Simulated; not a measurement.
Input file for the program:

Input:
```yaml
crystal:
  lattice:
    - [4.9193487056, 0.0, 0.0]
    - [0.0, 4.9193487056, 0.0]
    - [0.0, 0.0, 4.9193487056]
  atoms:
    - { symbol: Ga, position: [0.0928111045, 0.0928111045, 0.0928111045] }
    - { symbol: Ga, position: [0.4071888955, 0.9071888955, 0.5928111045] }
    - { symbol: Ga, position: [0.5928111045, 0.4071888955, 0.9071888955] }
    - { symbol: Ga, position: [0.9071888955, 0.5928111045, 0.4071888955] }
    - { symbol: Pt, position: [0.3990001323, 0.3990001323, 0.3990001323] }
    - { symbol: Pt, position: [0.1009998677, 0.6009998677, 0.8990001323] }
    - { symbol: Pt, position: [0.8990001323, 0.1009998677, 0.6009998677] }
    - { symbol: Pt, position: [0.6009998677, 0.8990001323, 0.1009998677] }
kpoints:
  mp_grid: { grid: [8, 8, 8] }
  band_path:
    path:
      - [[0.0, 0.0, 0.0], [0.0, 0.5, 0.0], [0.5, 0.5, 0.0], [0.0, 0.0, 0.0], [0.5, 0.5, 0.5], [0.0, 0.5, 0.0]]  # Γ-X-M-Γ-R-X
      - [[0.5, 0.5, 0.5], [0.5, 0.5, 0.0], [0.5, 0.0, 0.0]]  # R-M-X_1
    npoints: 16
hamiltonian:
  xc: r2scan
  pseudopotentials: { paw: { folder: ./paw }, kind: paw }
scf:
  n_extra_bands: 16
  convergence: { dr2_threshold: 0.0000000001 }
  occupations: { method: gaussian, width: 0.1 }
checkpoint: { write: metal.run }
output:
  forces: true
  stress: true
  eigenvalues: true
  cutoff_correction: 700 eV
  dos:
    e_range: [-15.0, 12.0]
    de: 0.05
    nscf_kmesh: { grid: [13, 13, 13] }
    projected: { site_lists: { cell: [Ga, Pt] } }
```

Output (shortened):

```
Pseudopotential: Ga, paw, valence charge 13
Pseudopotential: Pt, paw, valence charge 18
Functional definition: r2SCAN
Crystal: 8 atoms, lattice volume = 119.048 Å³
Basis set: ecut = 500 eV, 2969 PW (Γ), exchange–correlation on 144×144×144 points (64 copies of the dense FFT grid, shifted against one another)
Bands: 78, of which v1, the nominal top of the filled ones, is band 62 counted from 1 (61 counted from 0)
Symmetry: 12 space group operations
Space group: P213 (ITA 198), of the structure as read, at distance tolerance 4.9e-5 Å
k-points: 45 of 512 (time reversal used)
SCF iter   1: F=—  HF=-65323.092517 eV  |F-HF|=—  |Δ(HF+E_count)|=         —  Δρ=1.13e-1  dr2=1.73e1  dr2_τ=8.24e-1  ethr=3.10e-3  ⟨swp⟩=5.0  Hψ=11262  notcnv=0  defer=37
preconditioner: auto → Kerker (q_TF=auto, 2.747 Å⁻¹)
SCF iter   2: F=—  HF=-65319.538751 eV  |F-HF|=—  |Δ(HF+E_count)|=    3.55e0  Δρ=4.07e-2  dr2=1.43e0  dr2_τ=4.08e-1  ethr=3.10e-3  ⟨swp⟩=2.9  Hψ=6953  notcnv=0  defer=403
SCF iter   3: F=—  HF=-65319.506478 eV  |F-HF|=—  |Δ(HF+E_count)|=   3.23e-2  Δρ=1.85e-2  dr2=2.01e-1  dr2_τ=5.23e-3  ethr=1.15e-3  ⟨swp⟩=3.1  Hψ=6235  notcnv=0  defer=393
SCF iter   4: F=—  HF=-65319.502813 eV  |F-HF|=—  |Δ(HF+E_count)|=   3.67e-3  Δρ=3.93e-3  dr2=9.49e-3  dr2_τ=1.04e-3  ethr=1.62e-4  ⟨swp⟩=2.0  Hψ=5514  notcnv=0  defer=393
SCF iter   5: F=—  HF=-65319.506643 eV  |F-HF|=—  |Δ(HF+E_count)|=   3.83e-3  Δρ=1.60e-3  dr2=1.85e-3  dr2_τ=1.51e-4  ethr=7.65e-6  ⟨swp⟩=2.0  Hψ=5190  notcnv=0  defer=393
SCF iter   6: F=—  HF=-65319.509490 eV  |F-HF|=—  |Δ(HF+E_count)|=   2.85e-3  Δρ=6.01e-4  dr2=5.56e-4  dr2_τ=2.78e-5  ethr=1.49e-6  ⟨swp⟩=2.0  Hψ=5192  notcnv=0  defer=393
SCF iter   7: F=—  HF=-65319.509605 eV  |F-HF|=—  |Δ(HF+E_count)|=   1.15e-4  Δρ=1.25e-4  dr2=2.08e-5  dr2_τ=1.45e-6  ethr=4.48e-7  ⟨swp⟩=2.0  Hψ=4336  notcnv=0  defer=393
SCF iter   8: F=—  HF=-65319.509626 eV  |F-HF|=—  |Δ(HF+E_count)|=   2.16e-5  Δρ=5.69e-5  dr2=5.96e-6  dr2_τ=1.11e-7  ethr=1.68e-8  ⟨swp⟩=2.0  Hψ=5033  notcnv=0  defer=393
SCF iter  12: F=-65319.509601 eV  HF=-65319.509601 eV  |F-HF|=9.46e-11  |Δ(HF+E_count)|=  4.95e-10  Δρ=2.49e-7  dr2=7.56e-11  dr2_τ=2.68e-12  ethr=1.00e-12  ⟨swp⟩=8.6  Hψ=17810  notcnv=0
SCF 1 converged in 12 iterations: F = -65319.509601 eV  dr2 = 7.56e-11
NSCF: frozen V_eff on 114 k-points
NSCF: frozen V_eff on 119 k-points
SCF converged after 12 iterations
Free energy (F): -65319.509601 eV
Harris-Foulkes:  -65319.509601 eV  (|F-HF|=9.46e-11)
Internal energy: -65319.500715 eV  (E = F + TS)
E sigma→0 (E₀):  -65319.505158 eV
Entropy (-TS):   -0.008886 eV (-1.111 meV/atom)
Estimated correction to a cutoff of 700 eV: -0.011877 eV
Fermi energy:    18.287989 eV
--- Per-component energies (eV) ---
  E_band       = -690.756450
  E_kinetic    = 2842.754021
  E_local      = -10427.463105  (includes V_loc(G=0)·N_el)
  E_nonlocal   = 461.473118
  E_hartree    = 5401.803645
  E_xc         = -1114.122561
  E_vxc        = -1437.474864  (∫ρ·V_xc dr)
  E_paw        = -46073.734364  (= ΣΔE_a)
  E_vpaw       = -3026.785590  (= ΣTr[D̂ρ^β])
  E_aug_tail   = 0.003297  (compensation charges beyond the density's cutoff)
  E_vtau       = 93.129380  (kinetic-family band-sum trace: ∫τ·v_τ [+ j·A + Jᵃ·Aᵃ] dr)
  E_ewald      = -16406.676036
  E_core_change = -3.538729  (= ΣΔE_core)
  E_smearing   = -0.008886  (= −TS)
  E_closure    =  0.000000  (closes the sum)
  Σ components = -65319.509601   (vs F -65319.509601, Δ=0.00e0)
  [band-id]    e_kinetic+e_local+e_nonlocal+2·e_hartree+e_vxc+e_vpaw+e_augmentation_tail+e_vtau = -690.756454   (vs E_band -690.756450, Δ=-3.81e-6)
--- Forces (eV/Å), atoms counted from 1 ---
  atom   1  Ga     0.00100090     0.00100090     0.00100090
  atom   2  Ga    -0.00100090    -0.00100090     0.00100090
  atom   3  Ga     0.00100090    -0.00100090    -0.00100090
  atom   4  Ga    -0.00100090     0.00100090    -0.00100090
  atom   5  Pt    -0.00078262    -0.00078262    -0.00078262
  atom   6  Pt     0.00078262     0.00078262    -0.00078262
  atom   7  Pt    -0.00078262     0.00078262     0.00078262
  atom   8  Pt     0.00078262    -0.00078262     0.00078262
  max |Σ_I F_I| component: 1.05e-16 eV/Å
--- Stress (GPa, compression-positive) ---
        0.007504       0.000000       0.000000
        0.000000       0.007504       0.000000
        0.000000       0.000000       0.007504
  P = ⅓ Tr σ = 0.0075 GPa (0.075 kbar)
--- Band table (eV; the first three rows and the last of 45) ---
  k-point 0: bands = ["-82.4612", "-82.4545", "-82.4545", "-82.4545", "-36.0955", "-36.0955", "-36.0955", "-36.0549", "-36.0549", "-36.0549", "-36.0337", "-36.0031", "-36.0031", "-35.9777", "-35.9777", "-35.9777", "2.6946", "2.6946", "2.6946", "2.7106", …
  k-point 1: bands = ["-82.4610", "-82.4553", "-82.4544", "-82.4539", "-36.1010", "-36.0964", "-36.0881", "-36.0637", "-36.0572", "-36.0436", "-36.0353", "-36.0024", "-36.0009", "-35.9793", "-35.9792", "-35.9772", "2.6860", "2.6899", "2.6987", "2.7093", …
  k-point 2: bands = ["-82.4605", "-82.4562", "-82.4542", "-82.4537", "-36.1042", "-36.0987", "-36.0803", "-36.0681", "-36.0628", "-36.0398", "-36.0311", "-36.0008", "-35.9957", "-35.9834", "-35.9818", "-35.9780", "2.6758", "2.6862", "2.7006", "2.7080", …
  k-point 44: bands = ["-82.4561", "-82.4561", "-82.4561", "-82.4561", "-36.0937", "-36.0937", "-36.0937", "-36.0937", "-36.0334", "-36.0334", "-36.0334", "-36.0334", "-35.9795", "-35.9795", "-35.9795", "-35.9795", "2.7016", "2.7016", "2.7016", "2.7016", …
```

Cost: around 4 core-minutes (rough) on shared cores.

Space group P2_13. The workflow started from a Materials Project entry (that database holds measured and hypothetical structures alike); the Crystallography Open Database copy checked does not list it. The cell is GaPt in the chiral FeSi (B20) structure type. Whether it is the stable phase at ambient conditions was not checked. The r²SCAN relaxation kept the symmetry of its start; its stability against distortions is not shown here. The run is not spin-polarised. Scalar-relativistic: spin–orbit coupling is off unless named, which matters more the heavier the elements.

Potentials: the earlier of the program's two PAW sets. The files were generated under PBE; for other functionals the program regenerates the frozen cores, and for LDA and PBEsol the local potential too.

The program is a plane-wave DFT code.
